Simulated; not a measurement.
In plane-wave PAW r²SCAN, Ca₃SnO in the anti-perovskite structure (Pm-3m) relaxes to a = 4.817 Å. Sn has 12 nearest neighbours from 3.41 Å (cuboctahedral); O has 6 nearest neighbours from 2.41 Å (octahedral). Against the elements it lies at -1.80 eV/atom, with no fitted shifts.

It is gapped at this level: 0.14 eV (direct). The valence maximum lies at Γ and the conduction minimum at Γ.

The first step of the workflow began from a Materials Project structure, measured or hypothetical; the Crystallography Open Database files this formula in space group No. 221, but the cells were not matched. Its standing as an ambient phase is unchecked. The cell was relaxed with r²SCAN under the symmetry of its start; whether a distortion lowers the energy is not shown. The references are the lowest solids computed at this level, not always the standard phases (solids in place of the gases). Scalar-relativistic: spin–orbit coupling is off unless named, which matters more the heavier the elements.

Potentials: the later of the program's two PAW sets.
